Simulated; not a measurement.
Total density of states per atom from the unnamed program at the r²SCAN+D4 level (PAW), in 0.25 eV bins, energy from the Fermi level:

| E (eV) | states/eV/atom |
|---|---|
| -7.90 | 0.24 |
| -7.65 | 0.19 |
| -7.40 | 0.16 |
| -7.15 | 0.15 |
| -6.90 | 0.14 |
| -6.65 | 0.14 |
| -6.40 | 0.14 |
| -6.15 | 0.17 |
| -5.90 | 0.19 |
| -5.65 | 0.00 |
| -5.40 | 0.00 |
| -5.15 | 0.00 |
| -4.90 | 0.00 |
| -4.65 | 0.00 |
| -4.40 | 0.18 |
| -4.15 | 1.21 |
| -3.90 | 0.50 |
| -3.65 | 1.00 |
| -3.40 | 0.98 |
| -3.15 | 1.08 |
| -2.90 | 0.40 |
| -2.65 | 1.34 |
| -2.40 | 1.40 |
| -2.15 | 0.85 |
| -1.90 | 0.70 |
| -1.65 | 0.81 |
| -1.40 | 1.07 |
| -1.15 | 0.86 |
| -0.90 | 0.61 |
| -0.65 | 0.55 |
| -0.40 | 0.27 |
| -0.15 | 0.19 |
| 0.10 | 0.02 |
| 0.35 | 0.03 |
| 0.60 | 0.03 |
| 0.85 | 0.14 |
| 1.10 | 0.32 |
| 1.35 | 0.36 |
| 1.60 | 0.24 |
| 1.85 | 0.35 |
| 2.10 | 0.46 |
| 2.35 | 0.55 |
| 2.60 | 0.61 |
| 2.85 | 0.49 |
| 3.10 | 0.88 |
| 3.35 | 0.80 |
| 3.60 | 0.54 |
| 3.85 | 0.15 |
| 4.10 | 0.11 |
| 4.35 | 0.19 |
| 4.60 | 0.70 |
| 4.85 | 0.53 |

Task: Which of these materials gives this?
A) HSb, capped honeycomb (chair)-type layer
B) NbAs4Ge2, MA2Z4 (prismatic core, outer Z over the empty site)-type layer
C) GeI, capped honeycomb (chair)-type layer
D) NbGe2N4, MA2Z4 (prismatic core, outer Z over the empty site)-type layer

Result: C, GeI, capped honeycomb (chair)-type layer

Space group P-3m1 (capped honeycomb (chair)-type). The layer was typed in or built on a layer type; whether it exists free-standing was not checked. Symmetry was held in the r²SCAN+D4 relaxation; whether a distortion lowers the energy is not shown. Spin–orbit coupling is left out wherever it is not named.

Potentials: the later of the program's two PAW sets.
